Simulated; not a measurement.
A starting guess for TaP$_{2}$:

```yaml
crystal:
  lattice:
    - [1.57660, -5.58030, 0.00000]
    - [1.57660, 5.58030, 0.00000]
    - [0.00000, 0.00000, 4.97820]
  atoms:
    - { symbol: Ta, position: [0.90647, 0.09353, 0.49907] }
    - { symbol: Ta, position: [0.09353, 0.90647, 0.99907] }
    - { symbol: P, position: [0.56912, 0.43088, 0.38023] }
    - { symbol: P, position: [0.43088, 0.56912, 0.88023] }
    - { symbol: P, position: [0.29965, 0.70035, 0.19571] }
    - { symbol: P, position: [0.70035, 0.29965, 0.69571] }
```

Task: What pressure and largest force component does DFT-PBE with PAW potentials find here?

Result: 21.3 GPa and 0.97 eV/Å.

Task: Cell and atoms are relaxed under the start's symmetry. What changes?

Result: The volume grows by 10.4 % and the energy changes by -108 meV/atom; space group Cmc2_1. Structure at the end of this first relaxation, on a coarse k-mesh:
```yaml
crystal:
  lattice:
    - [1.65904, -5.75807, 0.00000]
    - [1.65904, 5.75807, 0.00000]
    - [0.00000, 0.00000, 5.06287]
  atoms:
    - { symbol: Ta, position: [0.91019, 0.08981, 0.50048] }
    - { symbol: Ta, position: [0.08981, 0.91019, 0.00048] }
    - { symbol: P, position: [0.57331, 0.42669, 0.37890] }
    - { symbol: P, position: [0.42669, 0.57331, 0.87890] }
    - { symbol: P, position: [0.29881, 0.70119, 0.19563] }
    - { symbol: P, position: [0.70119, 0.29881, 0.69563] }
```

The start of the workflow was typed in or built on a structure type; neither database checked (COD, Materials Project) lists it. Its standing as an ambient phase is unchecked. The cell was relaxed with PBE under the symmetry of its start; its stability against distortions is not shown here. The run is not spin-polarised. Scalar-relativistic: spin–orbit coupling is off unless named, which matters more the heavier the elements.

Potentials: the earlier of the program's two PAW sets.
